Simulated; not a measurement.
Cr3BPd, first-principles data

Cr3BPd:
```
Cr3BPd
1.0
    3.90294     0.00000     0.00000
    0.00000     3.90294     0.00000
    0.00000     0.00000     3.90294
Cr Pd B
3 1 1
Direct
  0.50000   0.50000   0.00000
  0.00000   0.50000   0.50000
  0.50000   0.00000   0.50000
  0.00000   0.00000   0.00000
  0.50000   0.50000   0.50000
```

Space group Pm-3m (No. 221); conventional cell a = b = c = 3.9029 Å, α = β = γ = 90.00°.

Method: the unnamed program at the PBE level (PAW). Geometry: relaxed at this level of theory. Other levels are named where they apply.

### Cell and energy

```yaml
volume_per_atom: 11.89 Å³
density: 7.63 g/cm³
Formation energy from the elements (no fitted shifts): 0.24 eV/atom
```

### Electronic structure

```yaml
electronic_character: metallic (no gap)
Density of states at the Fermi level: 1.2 states/eV per atom (mean over ±0.08 eV)
Gap with spin–orbit coupling: none (metallic)
```

### Magnetism

```yaml
magnetic_order: non-magnetic (starting moments vanished)
```

### Mechanics

```yaml
Bulk modulus (Birch–Murnaghan fit): 212 GPa
Pressure derivative B′: 4.4
```

The start of the workflow was typed in or built on a structure type; neither database checked (COD, Materials Project) lists it. Whether it is the stable phase at ambient conditions was not checked. The PBE relaxation kept the symmetry of its start; its stability against distortions is not shown here. The workflow began spin-polarised and lost its moments. The volume moved by -19 % from the start of the relaxation. Its formation energy is positive at this level, so the cell may be metastable or incomplete. The references are the lowest solids computed at this level, not always the standard phases. Spin–orbit coupling is left out wherever it is not named.

Potentials: the earlier of the program's two PAW sets.
